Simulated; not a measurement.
Stability test of a Be3Ni cell

Computed with DFT PBE, scalar-relativistic, plane waves, PAW. Settings: cutoff 420 eV, Γ-centred mesh 14×14×14 on the computed 4-atom cell, Gaussian smearing of 0.10 eV; no spin polarisation.

The cell below (4 atoms, Pm-3m (No. 221)) is relaxed within its symmetry. It is a trial structure, and others of Be3Ni can lie lower.

```
Be Ni
1.0
     3.24036    0.00000    0.00000
     0.00000    3.24036    0.00000
     0.00000    0.00000    3.24036
Be Ni
3 1
Direct
  0.00000 0.50000 0.50000
  0.50000 0.00000 0.50000
  0.50000 0.50000 0.00000
  0.00000 0.00000 0.00000
```

For the test a repeat of it with 8 atoms was strained at random by about 1.5 %, the atoms were moved at random (σ = 0.10 Å), and all was relaxed without symmetry on a coarse k mesh with 0.1 eV smearing.

The k mesh leaves about 4 meV/atom of noise in metals.

Q: Is the structure stable against such a distortion?

A: It returns to Pm-3m (No. 221), within 1 meV/atom of the start's energy. So it is a local minimum, stable against the distortions that fit this cell and this draw; softer or longer ones aren't excluded.

Cost: 3 runs of about 2.8 core-minutes in all, on Intel Xeon Platinum 8375C (Ice Lake) (shared hosts).